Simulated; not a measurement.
Data:

CdSe:
```
CdSe
1.0
    0.00000     2.81381     2.81381
    2.81381     0.00000     2.81381
    2.81381     2.81381     0.00000
Se Cd
1 1
Cartesian
  0.00000   0.00000   0.00000
  2.81381   2.81381   2.81381
```

This is the PBEsol-relaxed structure.

Problem. All from PBEsol (plane waves, PAW), unless another level is named. Estimate the electronic character.

Solution. metallic (no gap).

Problem. What about the formation energy from the elements (no fitted shifts)?

Solution. -0.48 eV/atom.

Problem. Predict the density of states at the Fermi level.

Solution. 0.18 states/eV per atom (mean over ±0.08 eV).

Space group Fm-3m (rock salt). This is a known high-pressure phase of the composition, computed here at zero pressure and temperature. Symmetry was held in the PBEsol relaxation; of distortions, only those at the zone centre were tested. The references are the lowest solids computed at this level, not always the standard phases. Scalar-relativistic: spin–orbit coupling is off unless named, which matters more the heavier the elements.

Potentials: the later of the program's two PAW sets.
